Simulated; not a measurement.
A generated cell, in the space group of a known form (sites not compared), of HfSi2: Cmcm (No. 63), oS12; a = 3.650 Å, b = 14.350 Å, c = 3.635 Å, α = β = γ = 90.00°; Si 4c (0.000, 0.055, 0.250); Si 4c (0.000, 0.250, 0.750); Hf 4c (0.000, 0.395, 0.250). Method: PBEsol (plane waves to 420 eV, PAW, scalar-relativistic). Element references, the lowest calculated here: Hf (P6₃/mmc), Si (Fd-3m).

Total energies (eV/atom, σ → 0; comparable only within this code, potentials and settings):

| phase | E (eV/atom) |
|---|---|
| HfSi2 (Cmcm) | -5614.334 |
| Hf (P6₃/mmc) | -15598.026 |
| Si (Fd-3m) | -621.492 |

Problem. What is the formation energy of this Cmcm form of HfSi2 from the elements?

Solution. E_f = -5614.334 − [1 × (-15598.026) + 2 × (-621.492)] / 3 = -0.66 eV/atom (-2.0 eV per formula unit).

A lower structure of this composition may exist.

Static energies, no anion corrections, no zero-point energy. Values are rounded to 0.01 eV/atom. Not shown to be the ambient phase of their composition (a lower form may be missing, and a cell relaxed within its start's symmetry can be a saddle point): HfSi2 (Cmcm). Spin-orbit coupling is missing from these energies, which matters for elements this heavy. The compounds carry no spin polarisation.
